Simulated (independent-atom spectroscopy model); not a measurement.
## Yb₂PrDyS₆: electron backscattering and penetration

Material: Yb₂PrDyS₆, density 5.558 g/cm³ (from a DFT-relaxed cell). Monte Carlo simulation with 6000 electron tracks, free-atom Dirac elastic cross sections and the Joy-Luo stopping power; no straggling, secondaries or channelling.

Beam tilt 0° from the normal.

```tsv
beam (keV)	backscatter coefficient	mean exit energy / beam energy	depth holding 99 % of tracks (nm)	median deposition depth (nm)	radius holding 90 % of exits (nm)
2	0.35	0.72	58	17	25
20	0.41	0.74	1700	500	880
25	0.40	0.74	2400	730	1300
```

Run: 1.5 s of CPU time on 1 thread of Intel(R) Xeon(R) Processor @ 2.60GHz (shared host), peak memory 0.87 GiB.
